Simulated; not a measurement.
Input file for the program:

Input:
```yaml
crystal:
  lattice:
    - [5.0818275224, 2.0222676801, 0.0]
    - [-5.0818275224, 2.0222676801, 0.0]
    - [-1.2829157581, 0.0, 6.4815674419]
  atoms:
    - { symbol: Y, position: [0.3798797799, 0.6201202201, 0.6777006021] }
    - { symbol: Y, position: [0.6201202201, 0.3798797799, 0.3222993979] }
    - { symbol: Al, position: [0.6939694455, 0.3060305545, 0.8683137255] }
    - { symbol: Al, position: [0.3060305545, 0.6939694455, 0.1316862745] }
    - { symbol: Al, position: [0.0, 0.0, 0.0] }
    - { symbol: Si, position: [0.9081415475, 0.0918584525, 0.3584682784] }
    - { symbol: Si, position: [0.0918584525, 0.9081415475, 0.6415317216] }
kpoints:
  mp_grid: { grid: [11, 11, 7] }
hamiltonian:
  xc: r2scan
  pseudopotentials: { kind: paw }
scf:
  occupations: { method: gaussian, width: 0.05 }
relax:
  f_tol: 0.01
  max_steps: 60
  cell: { stress_tol: 0.015 }
output: { eigenvalues: true }
```

Output (shortened):

```
Pseudopotential: Y, paw, valence charge 11
Pseudopotential: Al, paw, valence charge 3
Pseudopotential: Si, paw, valence charge 4
Functional definition: r2SCAN
Crystal: 7 atoms, lattice volume = 133.220 Å³
Basis set: ecut = 500 eV, 3359 PW (Γ), exchange–correlation on 160×160×200 points (64 copies of the dense FFT grid, shifted against one another)
Bands: 27, of which v1, the nominal top of the filled ones, is band 20 counted from 1 (19 counted from 0)
Symmetry: 4 space group operations
Space group: C2/m (ITA 12), of the structure as read, at distance tolerance 5.1e-5 Å
k-points: 234 of 847
SCF iter   1: F=—  HF=-10622.743332 eV  |F-HF|=—  |Δ(HF+E_count)|=         —  Δρ=4.48e-3  dr2=2.56e-2  dr2_τ=3.33e-2  ethr=1.77e-3  ⟨swp⟩=7.1  Hψ=32721  notcnv=0  defer=1
preconditioner: auto → Kerker (q_TF=auto, 2.223 Å⁻¹)
SCF iter   2: F=—  HF=-10622.882989 eV  |F-HF|=—  |Δ(HF+E_count)|=   1.40e-1  Δρ=3.26e-3  dr2=1.66e-2  dr2_τ=9.93e-5  ethr=6.57e-5  ⟨swp⟩=2.0  Hψ=13629  notcnv=0  defer=533
SCF iter   3: F=—  HF=-10622.881201 eV  |F-HF|=—  |Δ(HF+E_count)|=   1.79e-3  Δρ=5.14e-4  dr2=6.24e-4  dr2_τ=2.69e-4  ethr=4.25e-5  ⟨swp⟩=2.0  Hψ=11008  notcnv=0  defer=533
SCF iter   4: F=—  HF=-10622.881679 eV  |F-HF|=—  |Δ(HF+E_count)|=   4.78e-4  Δρ=2.32e-4  dr2=1.39e-4  dr2_τ=1.64e-6  ethr=1.60e-6  ⟨swp⟩=2.0  Hψ=8415  notcnv=0  defer=533
SCF iter   5: F=—  HF=-10622.881684 eV  |F-HF|=—  |Δ(HF+E_count)|=   5.17e-6  Δρ=4.83e-5  dr2=3.81e-6  dr2_τ=1.21e-7  ethr=3.56e-7  ⟨swp⟩=2.0  Hψ=8469  notcnv=0  defer=533
SCF iter   6: F=—  HF=-10622.881690 eV  |F-HF|=—  |Δ(HF+E_count)|=   6.19e-6  Δρ=1.77e-5  dr2=8.90e-7  dr2_τ=3.24e-8  ethr=9.76e-9  ⟨swp⟩=2.8  Hψ=10027  notcnv=0  defer=533
SCF iter   7: F=-10622.881691 eV  HF=-10622.881691 eV  |F-HF|=7.40e-10  |Δ(HF+E_count)|=   2.60e-7  Δρ=5.49e-6  dr2=7.45e-8  dr2_τ=9.06e-10  ethr=2.56e-10  ⟨swp⟩=8.3  Hψ=30698  notcnv=0
SCF 1 converged in 7 iterations: F = -10622.881691 eV  dr2 = 7.45e-8
relax step   1: F+E_penalty+E_count = -10622.88169072 eV  Δ(F+E_penalty+E_count) = +0.000e0 eV  max|allowed force component| = 2.319e-2 eV/Å  Δτ_max = 0.0000 Å  P = +0.001 GPa  Ω = 133.220 Å³  (7 SCF iters, dr2 threshold 1.00e-7 eV, accepted)
Crystal: 7 atoms, lattice volume = 133.260 Å³
Basis set: ecut = 500 eV, 3361 PW (Γ), exchange–correlation on 160×160×200 points (64 copies of the dense FFT grid, shifted against one another)
iter 1 solved again at ethr=1.55e-6 eV; its pass at ethr=3.10e-3 eV (dr2=6.04e-4 eV) is discarded
SCF iter   1: F=—  HF=-10622.879485 eV  |F-HF|=—  |Δ(HF+E_count)|=         —  Δρ=4.05e-4  dr2=5.97e-4  dr2_τ=3.93e-3  ethr=1.55e-6  ⟨swp⟩=2.0  Hψ=36056  notcnv=0
preconditioner: auto → Kerker (q_TF=auto, 2.223 Å⁻¹)
SCF iter   2: F=—  HF=-10622.881771 eV  |F-HF|=—  |Δ(HF+E_count)|=   2.29e-3  Δρ=2.35e-4  dr2=2.32e-4  dr2_τ=1.53e-6  ethr=1.53e-6  ⟨swp⟩=2.0  Hψ=10875  notcnv=0
SCF iter   3: F=—  HF=-10622.881727 eV  |F-HF|=—  |Δ(HF+E_count)|=   4.32e-5  Δρ=6.22e-5  dr2=5.22e-6  dr2_τ=1.10e-6  ethr=5.95e-7  ⟨swp⟩=2.1  Hψ=8041  notcnv=0
SCF iter   4: F=—  HF=-10622.881734 eV  |F-HF|=—  |Δ(HF+E_count)|=   7.08e-6  Δρ=3.40e-5  dr2=1.37e-6  dr2_τ=1.38e-7  ethr=1.34e-8  ⟨swp⟩=2.5  Hψ=9945  notcnv=0
SCF iter   5: F=-10622.881735 eV  HF=-10622.881735 eV  |F-HF|=2.23e-8  |Δ(HF+E_count)|=   5.26e-7  Δρ=5.36e-6  dr2=5.94e-8  dr2_τ=3.97e-9  ethr=1.87e-10  ⟨swp⟩=3.6  Hψ=27584  notcnv=0
SCF 2 converged in 5 iterations: F = -10622.881735 eV  dr2 = 5.94e-8
relax step   2: F+E_penalty+E_count = -10622.88173502 eV  Δ(F+E_penalty+E_count) = -4.430e-5 eV  max|allowed force component| = 3.627e-2 eV/Å  Δτ_max = 0.0069 Å  P = -0.008 GPa  Ω = 133.260 Å³  energy of the carried Pulay correction = -4.411e-6 eV  (5 SCF …
Crystal: 7 atoms, lattice volume = 133.216 Å³
iter 1 solved again at ethr=8.39e-7 eV; its pass at ethr=3.10e-3 eV (dr2=3.27e-4 eV) is discarded
SCF iter   1: F=—  HF=-10622.881155 eV  |F-HF|=—  |Δ(HF+E_count)|=         —  Δρ=2.50e-4  dr2=3.23e-4  dr2_τ=1.72e-3  ethr=8.39e-7  ⟨swp⟩=2.0  Hψ=35081  notcnv=0
preconditioner: auto → Kerker (q_TF=auto, 2.223 Å⁻¹)
SCF iter   2: F=—  HF=-10622.882114 eV  |F-HF|=—  |Δ(HF+E_count)|=   9.59e-4  Δρ=1.46e-4  dr2=1.28e-4  dr2_τ=5.63e-7  ethr=8.28e-7  ⟨swp⟩=2.0  Hψ=10860  notcnv=0
SCF iter   3: F=—  HF=-10622.882086 eV  |F-HF|=—  |Δ(HF+E_count)|=   2.82e-5  Δρ=4.25e-5  dr2=2.03e-6  dr2_τ=5.15e-7  ethr=3.29e-7  ⟨swp⟩=2.0  Hψ=7910  notcnv=0
SCF iter   4: F=—  HF=-10622.882093 eV  |F-HF|=—  |Δ(HF+E_count)|=   7.11e-6  Δρ=2.34e-5  dr2=6.08e-7  dr2_τ=6.36e-8  ethr=5.22e-9  ⟨swp⟩=2.7  Hψ=10405  notcnv=0
SCF iter   5: F=-10622.882093 eV  HF=-10622.882093 eV  |F-HF|=8.38e-9  |Δ(HF+E_count)|=   2.29e-7  Δρ=3.70e-6  dr2=2.93e-8  dr2_τ=1.86e-9  ethr=2.32e-10  ⟨swp⟩=2.6  Hψ=24040  notcnv=0
SCF 3 converged in 5 iterations: F = -10622.882093 eV  dr2 = 2.93e-8
relax step   3: F+E_penalty+E_count = -10622.88209341 eV  Δ(F+E_penalty+E_count) = -3.584e-4 eV  max|allowed force component| = 8.121e-3 eV/Å  Δτ_max = 0.0043 Å  P = +0.015 GPa  Ω = 133.216 Å³  energy of the carried Pulay correction = +3.591e-7 eV  (5 SCF …
Crystal: 7 atoms, lattice volume = 133.231 Å³
iter 1 solved again at ethr=4.19e-9 eV; its pass at ethr=3.10e-3 eV (dr2=1.63e-6 eV) is discarded
SCF iter   1: F=—  HF=-10622.882097 eV  |F-HF|=—  |Δ(HF+E_count)|=         —  Δρ=2.59e-5  dr2=1.67e-6  dr2_τ=1.11e-5  ethr=4.19e-9  ⟨swp⟩=2.0  Hψ=35109  notcnv=0
preconditioner: auto → Kerker (q_TF=auto, 2.223 Å⁻¹)
SCF iter   2: F=—  HF=-10622.882103 eV  |F-HF|=—  |Δ(HF+E_count)|=   6.17e-6  Δρ=1.63e-5  dr2=6.86e-7  dr2_τ=4.41e-9  ethr=4.19e-9  ⟨swp⟩=2.0  Hψ=10860  notcnv=0
SCF iter   3: F=—  HF=-10622.882103 eV  |F-HF|=—  |Δ(HF+E_count)|=   1.52e-7  Δρ=3.13e-6  dr2=1.07e-8  dr2_τ=3.36e-9  ethr=1.76e-9  ⟨swp⟩=2.0  Hψ=8604  notcnv=0
SCF iter   4: F=—  HF=-10622.882103 eV  |F-HF|=—  |Δ(HF+E_count)|=   1.13e-8  Δρ=1.55e-6  dr2=2.61e-9  dr2_τ=2.71e-10  ethr=3.63e-12  ⟨swp⟩=4.7  Hψ=20889  notcnv=0
SCF iter   5: F=-10622.882103 eV  HF=-10622.882103 eV  |F-HF|=4.91e-11  |Δ(HF+E_count)|=   1.87e-9  Δρ=2.53e-7  dr2=1.31e-10  dr2_τ=6.41e-12  ethr=3.63e-12  ⟨swp⟩=4.0  Hψ=19085  notcnv=0
SCF 4 converged in 5 iterations: F = -10622.882103 eV  dr2 = 1.31e-10
relax step   4: F+E_penalty+E_count = -10622.88210276 eV  Δ(F+E_penalty+E_count) = -9.354e-6 eV  max|allowed force component| = 4.220e-3 eV/Å  Δτ_max = 0.0005 Å  P = +0.005 GPa  Ω = 133.231 Å³  energy of the carried Pulay correction = -1.196e-6 eV  (5 SCF …
Crystal: 7 atoms, lattice volume = 133.231 Å³
iter 1 solved again at ethr=2.45e-7 eV; its pass at ethr=3.10e-3 eV (dr2=9.55e-5 eV) is discarded
SCF iter   1: F=—  HF=-10622.882098 eV  |F-HF|=—  |Δ(HF+E_count)|=         —  Δρ=2.96e-6  dr2=1.03e-9  dr2_τ=6.13e-9  ethr=2.45e-7  ⟨swp⟩=3.0  Hψ=48227  notcnv=0
preconditioner: auto → Kerker (q_TF=auto, 2.223 Å⁻¹)
SCF iter   2: F=—  HF=-10622.882104 eV  |F-HF|=—  |Δ(HF+E_count)|=   5.63e-6  Δρ=1.53e-6  dr2=3.14e-10  dr2_τ=5.48e-10  ethr=2.64e-12  ⟨swp⟩=3.4  Hψ=15123  notcnv=0
SCF iter   3: F=—  HF=-10622.882104 eV  |F-HF|=—  |Δ(HF+E_count)|=   1.03e-8  Δρ=2.35e-7  dr2=2.30e-11  dr2_τ=3.28e-11  ethr=1.00e-12  ⟨swp⟩=2.0  Hψ=10267  notcnv=0
SCF iter   4: F=-10622.882104 eV  HF=-10622.882104 eV  |F-HF|=1.27e-11  |Δ(HF+E_count)|=  1.40e-10  Δρ=6.23e-8  dr2=5.02e-12  dr2_τ=6.82e-13  ethr=1.00e-12  ⟨swp⟩=6.8  Hψ=28435  notcnv=0
SCF 5 converged in 4 iterations: F = -10622.882104 eV  dr2 = 5.02e-12
relax step   5: F+E_penalty+E_count = -10622.88210376 eV  Δ(F+E_penalty+E_count) = -9.963e-7 eV  max|allowed force component| = 4.222e-3 eV/Å  Δτ_max = 0.0000 Å  P = +0.005 GPa  Ω = 133.231 Å³  stress off target by 7.39e-3 GPa  SCF on the basis re-selected at …
basis re-selected at this cell: Δ(F+E_penalty+E_count) = -9.963e-7 eV, ΔP = +0.000 GPa vs the last step
the relaxation is at rest under the 4 symmetry operations that the run kept from its start: a minimum is not shown …
SCF converged after 4 iterations
Stability not checked: this state was not tested for a lower state beside it, because too few of the mixer's solves of this state at the end of the SCF gave a …
Free energy (F): -10622.882104 eV
Harris-Foulkes:  -10622.882104 eV  (|F-HF|=1.27e-11)
Internal energy: -10622.879408 eV  (E = F + TS)
E sigma→0 (E₀):  -10622.880756 eV
Entropy (-TS):   -0.002696 eV (-0.385 meV/atom)
Fermi energy:    9.886204 eV
--- Per-component energies (eV) ---
  E_band       = -166.425957
  E_kinetic    = 765.554608
  E_local      = -1354.649279  (includes V_loc(G=0)·N_el)
  E_nonlocal   = 177.857263
  E_hartree    = 484.695296
  E_xc         = -552.707537
  E_vxc        = -641.911287  (∫ρ·V_xc dr)
  E_paw        = -8141.723391  (= ΣΔE_a)
  E_vpaw       = -114.423983  (= ΣTr[D̂ρ^β])
  E_aug_tail   = 0.000013  (compensation charges beyond the density's cutoff)
  E_vtau       = 31.756150  (kinetic-family band-sum trace: ∫τ·v_τ [+ j·A + Jᵃ·Aᵃ] dr)
  E_ewald      = -2001.265285
  E_core_change = -0.641097  (= ΣΔE_core)
  E_smearing   = -0.002696  (= −TS)
  E_closure    = 0.000000  (closes the sum)
  Σ components = -10622.882104   (vs F -10622.882104, Δ=0.00e0)
  [band-id]    e_kinetic+e_local+e_nonlocal+2·e_hartree+e_vxc+e_vpaw+e_augmentation_tail+e_vtau = -166.425922   (vs E_band -166.425957, Δ=3.46e-5)
--- Forces (eV/Å), atoms counted from 1 ---
  atom   1  Y     -0.00035897     0.00000000     0.00045648
  atom   2  Y      0.00035897     0.00000000    -0.00045648
  atom   3  Al    -0.00243184     0.00000000    -0.00163001
  atom   4  Al     0.00243184     0.00000000     0.00163001
  atom   5  Al     0.00000000     0.00000000     0.00000000
  atom   6  Si    -0.00422206     0.00000000    -0.00255367
  atom   7  Si     0.00422206     0.00000000     0.00255367
  max |Σ_I F_I| component: 0.00e0 eV/Å
--- Stress (GPa, compression-positive) ---
        0.004523       0.000000       0.001147
        0.000000       0.002951       0.000000
        0.001147       0.000000       0.006935
  P = ⅓ Tr σ = 0.0048 GPa (0.048 kbar)
--- Band table (eV; the first three rows and the last of 234) ---
  k-point 0: bands = ["-33.7769", "-33.7537", "-13.3014", "-13.2805", "-13.1638", "-13.1539", "-13.1433", "-13.1295", "-1.4898", "1.1676", "2.3500", "5.7889", "6.0583", "6.9310", "7.2394", "7.8018", "7.9755", "8.3305", "10.0084", "10.1203", "10.1737", …
  k-point 1: bands = ["-33.7767", "-33.7538", "-13.2982", "-13.2795", "-13.1649", "-13.1543", "-13.1471", "-13.1291", "-1.4185", "0.8480", "2.7026", "5.5326", "6.4417", "6.7707", "7.1663", "7.4257", "8.0160", "8.5289", "9.7712", "10.2503", "10.3502", …
  k-point 2: bands = ["-33.7764", "-33.7542", "-13.2924", "-13.2745", "-13.1704", "-13.1551", "-13.1539", "-13.1283", "-1.2156", "0.3061", "3.3443", "5.2761", "6.4363", "6.7629", "7.0368", "7.0398", "8.0608", "8.9038", "9.3141", "10.5489", "10.6363", …
  k-point 233: bands = ["-33.7679", "-33.7622", "-13.3261", "-13.3129", "-13.1757", "-13.1498", "-13.1370", "-13.1100", "-0.6328", "0.6172", "2.9932", "4.0274", "5.1719", "6.0756", "7.5442", "8.4405", "8.4814", "9.1689", "9.9766", "10.0422", "11.0255", …
--- Relaxed structure (4 steps of the walk, 4 accepted, 1 SCFs on fresh bases) ---
  F+E_penalty+E_count = -10622.88210376 eV   max|allowed force component| = 4.222e-3 eV/Å   (the final SCF, on the basis selected at the relaxed cell)
  cell:  # Å, volume = 133.2307 Å³
    - [5.084583166643899, 2.018938114808692, 0.0018095153005878656]
    - [-5.084583166643899, 2.018938114808692, -0.0018095153005878648]
    - [-1.281303496369829, 1.6090033574884032e-18, 6.488813748821223]
  atoms:
    - { symbol: Y, position: [0.3798458877486878, 0.6201541122513121, 0.6780253847754705] }
    - { symbol: Y, position: [0.6201541122513119, 0.3798458877486879, 0.3219746152245293] }
    - { symbol: Al, position: [0.6933941696660432, 0.3066058303339567, 0.8679537781663034] }
    - { symbol: Al, position: [0.3066058303339567, 0.6933941696660433, 0.1320462218336961] }
    - { symbol: Al, position: [0.0, 0.0, 0.0] }
    - { symbol: Si, position: [0.908177030013898, 0.09182296998610193, 0.35860617971975683] }
    - { symbol: Si, position: [0.09182296998610194, 0.9081770300138979, 0.641393820280243] }
```

Cost: roughly 5 core-minutes on shared cores.

The first step of the workflow began from a Materials Project structure, measured or hypothetical; the Crystallography Open Database files this formula in space group No. 12, but the cells were not matched. Whether it is the stable phase at ambient conditions was not checked. Symmetry was held in the r²SCAN relaxation; its stability against distortions is not shown here. No spin polarisation was allowed. Scalar-relativistic: spin–orbit coupling is off unless named, which matters more the heavier the elements.

Potentials: the later of the program's two PAW sets.

The program is a plane-wave DFT code.
